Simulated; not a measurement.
SnTe in space group R3m (No. 160; Sn on 3a, Te on 3a) at seven volumes, plane-wave PAW r²SCAN, shape and atoms relaxed at each. One row is withheld.

```csv
V (Å³/atom),P (GPa)
29.981,3.96
30.969,2.35
31.957,?
32.946,0.00
33.934,-0.76
34.923,-1.31
35.911,-1.67
```

Problem. Fit the shown pressures and predict the withheld one.

Solution. P = (3/2)B₀(x^(7/2) − x^(5/2))[1 + (3/4)(B′ − 4)(x − 1)] with x = (V₀/V)^(2/3). Least squares on the six rows gives V₀ = 32.957 Å³/atom, B₀ = 28.7 GPa, B′ = 8.41. At V = 31.957, x = 1.0208 and P = 1.01 GPa. The run itself gave 1.01 GPa.

The cell is a constructed one: a structure type filled with these elements; neither database checked (COD, Materials Project) lists it. It is not the phase usual at ambient conditions (space group No. 225). Symmetry was held in the r²SCAN relaxation; of distortions, only those at the zone centre were tested. Spin–orbit coupling is left out wherever it is not named.

Potentials: the later of the program's two PAW sets.
